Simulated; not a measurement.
Input:

Input:
```yaml
crystal:
  lattice:
    - [4.0272, 0.0, 0.0]
    - [0.0, 4.0272, 0.0]
    - [0.0, 0.0, 4.0272]
  atoms:
    - { symbol: Sc, position: [0.0, 0.0, 0.0] }
    - { symbol: Pd, position: [0.0, 0.5, 0.5] }
    - { symbol: Pd, position: [0.5, 0.0, 0.5] }
    - { symbol: Pd, position: [0.5, 0.5, 0.0] }
    - { symbol: N, position: [0.5, 0.5, 0.5] }
kpoints:
  mp_grid: { grid: [6, 6, 6] }
hamiltonian:
  xc: r2scan
  pseudopotentials: { kind: paw }
scf:
  occupations: { method: gaussian, width: 0.05 }
relax:
  f_tol: 0.02
  max_steps: 150
  cell: {}
output: { eigenvalues: true }
```

Output (shortened):

```
Pseudopotential: Sc, paw, valence charge 11
Pseudopotential: Pd, paw, valence charge 18
Pseudopotential: N, paw, valence charge 5
Functional definition: r2SCAN
Crystal: 5 atoms, lattice volume = 65.314 Å³
Basis set: ecut = 500 eV, 1647 PW (Γ), exchange–correlation on 120×120×120 points (64 copies of the dense FFT grid, shifted against one another)
Bands: 42, of which v1, the nominal top of the filled ones, is band 35 counted from 1 (34 counted from 0)
Symmetry: 48 space group operations
Space group: Pm-3m (ITA 221), of the structure as read, at distance tolerance 4.0e-5 Å
k-points: 20 of 216
SCF 1 converged in 8 iterations: F = -23483.418743 eV  dr2 = 4.96e-8
relax step   1: F+E_penalty+E_count = -23483.41874258 eV  Δ(F+E_penalty+E_count) = +0.000e0 eV  max|allowed force component| = 0.0 eV/Å  Δτ_max = 0.0000 Å  P = +24.719 GPa  Ω = 65.314 Å³  (8 SCF iters, dr2 threshold 1.00e-7 eV, accepted)
Crystal: 5 atoms, lattice volume = 74.065 Å³
Basis set: ecut = 500 eV, 1863 PW (Γ), exchange–correlation on 120×120×120 points (64 copies of the dense FFT grid, shifted against one another)
SCF 2 converged in 9 iterations: F = -23483.918177 eV  dr2 = 1.76e-7
relax step   2: F+E_penalty+E_count = -23483.91817659 eV  Δ(F+E_penalty+E_count) = -4.994e-1 eV  max|allowed force component| = 0.0 eV/Å  Δτ_max = 0.0000 Å  P = -2.756 GPa  Ω = 74.065 Å³  energy of the carried Pulay correction = -1.243e-2 eV  (9 SCF iters, …
Crystal: 5 atoms, lattice volume = 73.083 Å³
SCF 3 converged in 7 iterations: F = -23483.929729 eV  dr2 = 1.20e-7
relax step   3: F+E_penalty+E_count = -23483.92972910 eV  Δ(F+E_penalty+E_count) = -1.155e-2 eV  max|allowed force component| = 0.0 eV/Å  Δτ_max = 0.0000 Å  P = -0.557 GPa  Ω = 73.083 Å³  energy of the carried Pulay correction = -1.111e-2 eV  (7 SCF iters, …
Crystal: 5 atoms, lattice volume = 72.839 Å³
Basis set: ecut = 500 eV, 1839 PW (Γ), exchange–correlation on 120×120×120 points (64 copies of the dense FFT grid, shifted against one another)
SCF 4 converged in 6 iterations: F = -23483.930472 eV  dr2 = 1.38e-7
relax step   4: F+E_penalty+E_count = -23483.93047245 eV  Δ(F+E_penalty+E_count) = -7.434e-4 eV  max|allowed force component| = 0.0 eV/Å  Δτ_max = 0.0000 Å  P = +0.019 GPa  Ω = 72.839 Å³  energy of the carried Pulay correction = -1.078e-2 eV  (6 SCF iters, …
Crystal: 5 atoms, lattice volume = 72.839 Å³
Basis set: ecut = 500 eV, 1839 PW (Γ), exchange–correlation on 128×128×128 points (64 copies of the dense FFT grid, shifted against one another)
SCF 5 converged in 8 iterations: F = -23483.942989 eV  dr2 = 2.56e-11
relax step   5: F+E_penalty+E_count = -23483.94298897 eV  Δ(F+E_penalty+E_count) = -1.252e-2 eV  max|allowed force component| = 0.0 eV/Å  Δτ_max = 0.0000 Å  P = +0.083 GPa  Ω = 72.839 Å³  stress off target by 8.34e-2 GPa  SCF on the basis re-selected at this …
Crystal: 5 atoms, lattice volume = 72.874 Å³
SCF 6 converged in 5 iterations: F = -23483.942951 eV  dr2 = 1.62e-8
relax step   6: F+E_penalty+E_count = -23483.94295074 eV  Δ(F+E_penalty+E_count) = +3.823e-5 eV  max|allowed force component| = 0.0 eV/Å  Δτ_max = 0.0000 Å  P =  0.000 GPa  Ω = 72.874 Å³  energy of the carried Pulay correction = -4.736e-5 eV  (5 SCF iters, …
Crystal: 5 atoms, lattice volume = 72.874 Å³
SCF 7 converged in 5 iterations: F = -23483.942951 eV  dr2 = 2.94e-11
relax step   7: F+E_penalty+E_count = -23483.94295075 eV  Δ(F+E_penalty+E_count) = -7.611e-9 eV  max|allowed force component| = 0.0 eV/Å  Δτ_max = 0.0000 Å  P =  0.000 GPa  Ω = 72.874 Å³  stress off target by 3.79e-4 GPa  SCF on the basis re-selected at this …
SCF converged after 5 iterations
Stability not checked: this state was not tested for a lower state beside it, because too few of the mixer's solves of this state at the end of the SCF gave a …
Free energy (F): -23483.942951 eV
Harris-Foulkes:  -23483.942951 eV  (|F-HF|=0.00e0)
Internal energy: -23483.941716 eV  (E = F + TS)
E sigma→0 (E₀):  -23483.942334 eV
Entropy (-TS):   -0.001234 eV (-0.247 meV/atom)
Fermi energy:    16.840682 eV
--- Per-component energies (eV) ---
  E_band       = -735.389716
  E_kinetic    = 1936.885168
  E_local      = -7178.182956  (includes V_loc(G=0)·N_el)
  E_nonlocal   = 776.841250
  E_hartree    = 2885.290797
  E_xc         = -641.351535
  E_vxc        = -925.338254  (∫ρ·V_xc dr)
  E_paw        = -12407.831531  (= ΣΔE_a)
  E_vpaw       = -1182.256786  (= ΣTr[D̂ρ^β])
  E_aug_tail   = 0.000346  (compensation charges beyond the density's cutoff)
  E_vtau       = 66.079760  (kinetic-family band-sum trace: ∫τ·v_τ [+ j·A + Jᵃ·Aᵃ] dr)
  E_ewald      = -8853.968940
  E_core_change = -1.624316  (= ΣΔE_core)
  E_smearing   = -0.001234  (= −TS)
  E_closure    = 0.000000  (closes the sum)
  Σ components = -23483.942951   (vs F -23483.942951, Δ=0.00e0)
--- Forces (eV/Å), atoms counted from 1 ---
  atom   1  Sc     0.00000000     0.00000000     0.00000000
  atom   2  Pd     0.00000000     0.00000000     0.00000000
  atom   3  Pd     0.00000000     0.00000000     0.00000000
  atom   4  Pd     0.00000000     0.00000000     0.00000000
  atom   5  N      0.00000000     0.00000000     0.00000000
  max |Σ_I F_I| component: 0.0 eV/Å
--- Stress (GPa, compression-positive) ---
       -0.000379       0.000000       0.000000
        0.000000      -0.000379       0.000000
        0.000000       0.000000      -0.000379
  P = ⅓ Tr σ = -0.0004 GPa (-0.004 kbar)
--- Band table (eV; the first three rows and the last of 20) ---
  k-point 0: bands = ["-70.3764", "-70.3536", "-70.3536", "-36.1248", "-35.4528", "-35.4528", "-35.4528", "-35.1865", "-35.1865", "-35.1865", "-35.1864", "-35.1864", "-35.1864", "-13.7083", "-13.7083", "-13.7083", "-0.4327", "10.2202", "11.6909", "11.6909", …
  k-point 1: bands = ["-70.3750", "-70.3549", "-70.3536", "-36.1263", "-35.4504", "-35.4504", "-35.4485", "-35.1898", "-35.1888", "-35.1888", "-35.1867", "-35.1864", "-35.1864", "-13.7136", "-13.7088", "-13.7088", "-0.3200", "10.4467", "11.5921", "11.5921", …
  k-point 2: bands = ["-70.3715", "-70.3584", "-70.3536", "-36.1293", "-35.4454", "-35.4454", "-35.4397", "-35.1968", "-35.1938", "-35.1938", "-35.1873", "-35.1863", "-35.1863", "-13.7242", "-13.7098", "-13.7098", "-0.0774", "10.1207", "11.2069", "11.3973", …
  k-point 19: bands = ["-70.3611", "-70.3611", "-70.3611", "-36.1230", "-35.5687", "-35.3675", "-35.3675", "-35.2560", "-35.2560", "-35.2560", "-35.1389", "-35.1389", "-35.1389", "-13.7202", "-13.7202", "-13.7202", "1.1172", "8.7285", "8.7285", "8.7285", …
--- Relaxed structure (5 steps of the walk, 5 accepted, 2 SCFs on fresh bases) ---
  F+E_penalty+E_count = -23483.94295075 eV   max|allowed force component| = 0.0 eV/Å   (the final SCF, on the basis selected at the relaxed cell)
  cell:  # Å, volume = 72.8738 Å³
    - [4.1769302744786225, 0.0, 0.0]
    - [0.0, 4.1769302744786225, 0.0]
    - [0.0, 0.0, 4.1769302744786225]
  atoms:
    - { symbol: Sc, position: [0.0, 0.0, 0.0] }
    - { symbol: Pd, position: [0.0, 0.5, 0.5] }
    - { symbol: Pd, position: [0.5, 0.0, 0.5] }
    - { symbol: Pd, position: [0.5, 0.5, 0.0] }
    - { symbol: N, position: [0.5, 0.5, 0.5] }
```

Cost: roughly 80 core-seconds on shared cores.

The start of the workflow was typed in or built on a structure type; neither database checked (COD, Materials Project) lists it. Whether it is the stable phase at ambient conditions was not checked. The r²SCAN relaxation kept the symmetry of its start; its stability against distortions is not shown here. The run is not spin-polarised. Spin–orbit coupling is left out wherever it is not named.

Potentials: the later of the program's two PAW sets.

The program is a plane-wave DFT code.
